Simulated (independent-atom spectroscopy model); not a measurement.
X-ray reflectivity of Ni / CoSi₂ / LiF / CdTe / Si

Simulated: specular X-ray reflectivity by Parratt recursion with Névot-Croce roughness and Henke factors; no beam divergence or background; θ is the grazing angle of incidence, not 2θ. Photon energy 10000 eV; layers from the top.

```tsv
layer	density (g/cm³)	thickness (nm)	roughness of its top (nm)
Ni	8.48	1.87	0.29
CoSi₂	4.9	33.7	0.37
LiF	2.4	2.04	0.11
CdTe	5.38	5.84	0.48
Si	2.33	substrate	0.36
```

```tsv
θ (°)	log₁₀ R
0.07	-0.02
0.09	-0.03
0.11	-0.03
0.13	-0.04
0.15	-0.05
0.17	-0.06
0.19	-0.07
0.21	-0.09
0.23	-0.13
0.25	-0.23
0.27	-0.61
0.29	-0.85
0.31	-0.88
0.33	-1.24
0.35	-1.26
0.37	-1.06
0.39	-1.49
0.41	-1.82
0.43	-1.28
0.45	-1.37
0.47	-2.11
0.49	-1.88
0.51	-1.50
0.53	-1.65
0.55	-2.29
0.57	-2.14
0.59	-1.81
0.61	-1.88
0.63	-2.22
0.65	-2.40
0.67	-2.22
0.69	-2.13
0.71	-2.17
0.73	-2.38
0.75	-2.66
0.77	-2.47
0.79	-2.24
0.81	-2.30
0.83	-2.75
0.85	-3.00
0.87	-2.46
0.89	-2.33
0.91	-2.61
0.93	-3.37
0.95	-2.86
0.97	-2.52
0.99	-2.61
1.01	-3.11
1.03	-3.37
1.05	-2.88
1.07	-2.79
1.09	-3.00
1.11	-3.37
1.13	-3.33
1.15	-3.15
1.17	-3.12
1.19	-3.22
1.21	-3.42
1.23	-3.62
1.25	-3.48
```

The reflectivity stays below one half from 0.27° on. Away from its ends the grid shows 11 minima deeper than 0.02 in log₁₀ R, and log₁₀ R is -3.5 at 1.25°.
